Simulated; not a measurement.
Starting cell, MoSe$_{2}$ (2H-MoS2 type, space group P6_3/mmc):

```yaml
crystal:
  lattice:
    - [3.30541, 0.00000, 0.00000]
    - [-1.65270, 2.86257, 0.00000]
    - [0.00000, 0.00000, 13.09573]
  atoms:
    - { symbol: Mo, position: [0.33333, 0.66667, 0.25000] }
    - { symbol: Mo, position: [0.66667, 0.33333, 0.75000] }
    - { symbol: Se, position: [0.33333, 0.66667, 0.62344] }
    - { symbol: Se, position: [0.66667, 0.33333, 0.12344] }
    - { symbol: Se, position: [0.66667, 0.33333, 0.37656] }
    - { symbol: Se, position: [0.33333, 0.66667, 0.87656] }
```

In each cell atom 4 (Se, nearest neighbour Mo at 2.528 Å; its periodic images, 3.3 Å or more away, move with it) moves by s·(0.577, 0.577, 0.577) (along Cartesian [111]), the rest being held.

Method: r2SCAN+rVV10 (plane waves to 500 eV, PAW, scalar-relativistic). k mesh 9×9×2 (Γ-centred), Fermi-Dirac smearing 0.05 eV. Energies are smeared free energies. Left out: 2 of 11 points, with atoms too close for the PAW data. As the smearing reaches across the gap at some points, energies and forces of such displacements shift with the k mesh and the smearing. MoSe2 is run without spin polarisation. MoSe2 was relaxed with its symmetry unable to fall. ΔE is measured from the undisplaced structure. The last digit holds for this mesh only.

| s (Å) | ΔE (meV/cell) |
|---|---|
| -0.760 | withheld |
| -0.608 | 1127.6 |
| -0.456 | 732.8 |
| -0.304 | 376.7 |
| -0.152 | 109.2 |
| 0.000 | 0.0 |
| 0.152 | 149.7 |
| 0.304 | 708.1 |
| 0.456 | 1898.6 |

Q: Fit a polynomial form (powers 2, 3, 4) to the given rows and predict ΔE at s = -0.760.

A: Least squares on the 8 given rows: ΔE = (5654)·s² + (6159)·s³ + (3107)·s⁴, in meV/cell with s in Å; root-mean-square residual 6.03 meV/cell. At -0.760 the fit gives 1598.7 meV/cell; the calculation gives 1522.8 meV/cell, so the extrapolation is off by 75.9 (+5.0 %). The quadratic term alone would give 3265.8 meV/cell.

(For displaced atoms, the force is minus the slope of the energy, and its curvature is a force constant, which sets phonon frequencies.)
